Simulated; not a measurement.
# GeAs₅ and its competing phases

Theory: DFT PBE, scalar-relativistic, plane waves, PAW. All cells share a 420 eV cutoff and Γ-centred k meshes spaced at most about 0.3 Å⁻¹ (about 0.25 or finer for metals, 2π included). No spin polarisation.

Energies over the elements count from the elements' standard structures at the same level, with no fitted energy shifts.

All energies are static (0 K, no zero-point motion). No dispersion correction is applied, so the spacing and binding between layers, chains or molecules are poorly described (GeAs2 Pbam). In GeAs5 P4/mmm an odd number of electrons in the primitive cell allows no gap without spin; a larger cell or a magnetic state could open one. The reference form of As is held partly by dispersion forces, which this level lacks.

The competitors are the elements and 4 reference phases of this chemical system (from databases or known types: Ge3As4, GeAs, GeAs2, GeAs3), relaxed at the same level; other known phases may be missing.

The candidate was reached from: random cell.

```cif
data_structure
_symmetry_space_group_name_H-M 'P4/mmm'
_symmetry_Int_Tables_number 123
_cell_length_a 5.1855
_cell_length_b 5.1855
_cell_length_c 5.2027
_cell_angle_alpha 90.000
_cell_angle_beta 90.000
_cell_angle_gamma 90.000
_cell_volume 139.90
loop_
_atom_site_label
_atom_site_type_symbol
_atom_site_symmetry_multiplicity
_atom_site_Wyckoff_symbol
_atom_site_fract_x
_atom_site_fract_y
_atom_site_fract_z
_atom_site_occupancy
Ge1 Ge 1 b 0.00000 0.00000 0.50000 1
As1 As 2 e 0.00000 0.50000 0.50000 1
As2 As 1 d 0.50000 0.50000 0.50000 1
As3 As 1 c 0.50000 0.50000 0.00000 1
As4 As 1 a 0.00000 0.00000 0.00000 1
```

Question: Into what would it decompose?

Answer: Its formation energy is 0.619 eV/atom. The lowest competing mixture at this composition is this:

```tsv
phase	space group	source	share of atoms	ΔE_f (eV/atom)
As	-	element	0.5000	-0.0010
GeAs2	Pbam (No. 55)	Materials Project	0.5000	-0.053
```

The lowest database cell of As (-0.0010) lies slightly below the reference, hence the non-zero entry.

The mixture lies at -0.027 eV/atom, and the candidate lies 0.65 eV/atom above it. The candidate matches no cell in the subsets of the Crystallography Open Database and the Materials Project at hand. The margin is far too high for a likely synthesis. It holds As–As bonds in all directions (shortest 2.59 Å).
